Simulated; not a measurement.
Values for one crystal, relaxed and computed with an electronic-structure code at the PBE level (PAW); other levels are named.

| Property | Value |
|---|---|
| Volume per atom | 19.70 Å³ |
| Electronic character | metallic (no gap) |
| Density of states at the Fermi level | 0.47 states/eV per atom (mean over ±0.08 eV) |
| Formation energy from the elements (no fitted shifts) | -0.77 eV/atom |

Task: Pick the material that matches.
A) Hf6O, P-31m (Hf on 6k, O on 1a)
B) Hf2SiN, P6_3/mmc (Si on 2d, Hf on 4f, N on 2a)
C) MgTi3N3O, P4/mmm (Pearson symbol tP8)
D) VO2, rutile

Result: A, Hf6O, P-31m (Hf on 6k, O on 1a)

The start of the workflow was typed in or built on a structure type; neither database checked (COD, Materials Project) lists it. Its standing as an ambient phase is unchecked. The cell was relaxed with PBE under the symmetry of its start; its stability against distortions is not shown here. No spin polarisation was allowed. The references are the lowest solids computed at this level, not always the standard phases (solids in place of the gases). Scalar-relativistic: spin–orbit coupling is off unless named, which matters more the heavier the elements.

Potentials: the earlier of the program's two PAW sets.
